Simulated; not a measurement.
Mg2SiN: competing structures

All numbers below come from DFT PBE, scalar-relativistic, plane waves, PAW. All cells share a 420 eV cutoff and Γ-centred k meshes spaced at most about 0.3 Å⁻¹ (about 0.25 or finer for metals, 2π included). No spin polarisation.

Formation energies are uncorrected and refer to the elements' standard structures at the same level (N₂ as a molecule).

All energies are static (0 K, no zero-point motion). Only the structures computed here compete, so a lower one can exist. The k mesh leaves some 4 meV/atom of noise in the energy of each metallic cell. In P4/mmm at 13.4 Å³/atom, P6/mmm at 19.9 Å³/atom, P6/mmm at 19.1 Å³/atom, P4/mmm at 14.7 Å³/atom, P4/mmm at 16.1 Å³/atom an odd number of electrons in the primitive cell allows no gap without spin; a larger cell or a magnetic state could open one.

Invented guesses were relaxed alike, and ends that match in structure were merged. ΔE counts from the first row. Coordination counts Mg or Si atoms around N (for each partner element, those within 1.25 times its shortest distance or 1.15 times the sum of covalent radii, where it is the nearest in units of that sum or under 1.3; the shortest distance is added where it is long for a bond). The ends were matched against large subsets of the Crystallography Open Database and the Materials Project, so a missing match doesn't prove that a structure is unreported.

```csv
#,reached from,type and space group,atoms,Å³/atom,coordination,ΔE (meV/atom),gap on mesh (eV),in databases
1,Ti2GaN type (P6_3/mmc),"MAX phase (211), P6_3/mmc (No. 194)",8,14.9,N 6,0,0.00,no match
2,random cell,P4/mmm (No. 123),4,13.4,N 8,302,0.00,no match
3,"NaLi2N type (Cmmm), changed on relaxing",P6/mmm (No. 191),4,19.9,N 2,736,0.00,no match
4,Li2NiN type (P6/mmm),P6/mmm (No. 191),4,19.1,N 2,797,0.00,no match
5,GaNi2Pt type (P4/mmm),P4/mmm (No. 123),4,14.7,N 8 from 2.7 Å,798,0.00,no match
6,AgSnTe2 type (P4/mmm),P4/mmm (No. 123),4,16.1,N 6 from 2.5 Å,866,0.00,no match
```

The lowest: Space group P6_3/mmc (No. 194), hexagonal, a = 3.115 Å, c = 14.176 Å. Mg is surrounded by 3 N at 2.10 Å, 3 Mg at 2.81 Å and 3 Si at 3.05 Å; around Si lie 6 Mg at 3.05 Å and 6 Si at 3.11 Å; N is surrounded by 6 Mg at 2.10 Å. Its energy over the elements is −0.25 eV/atom. Whether it is stable depends on the other phases of the system, which aren't compared here. An observed structure of this formula, if there is one, may be missing.

Space group P6_3/mmc (No. 194). a = 3.115 Å, b = 3.115 Å, c = 14.176 Å, α = 90.00°, β = 90.00°, γ = 120.00°
```
atom  site  symmetry       x       y       z
  Mg    4f       3m.  0.3333  0.6667  0.5762
  Si    2c      -6m2  0.3333  0.6667  0.2500
   N    2a      -3m.  0.0000  0.0000  0.0000
```

The second: Space group P4/mmm (No. 123), tetragonal, a = 2.771 Å, c = 6.992 Å. Around Mg lie 4 N at 2.32 Å, 1 Mg at 2.47 Å, 4 Mg at 2.77 Å and 4 Si at 2.99 Å; Si is surrounded by 4 Si at 2.77 Å and 8 Mg at 2.99 Å; N is surrounded by 8 Mg at 2.32 Å and 4 N at 2.77 Å. Counting Mg or Si atoms around N, the first has N 6 and the second has N 8. Cells relaxed within their symmetry can be saddle points.

```
CELL_PARAMETERS angstrom
2.77072 0.00000 0.00000
0.00000 2.77072 0.00000
0.00000 0.00000 6.99240
ATOMIC_POSITIONS crystal
Mg 0.50000 0.50000 0.17682
Mg 0.50000 0.50000 0.82318
Si 0.00000 0.00000 0.50000
N 0.00000 0.00000 0.00000
```

Some candidate types were left out of the draw beforehand, so a known form may be missing.
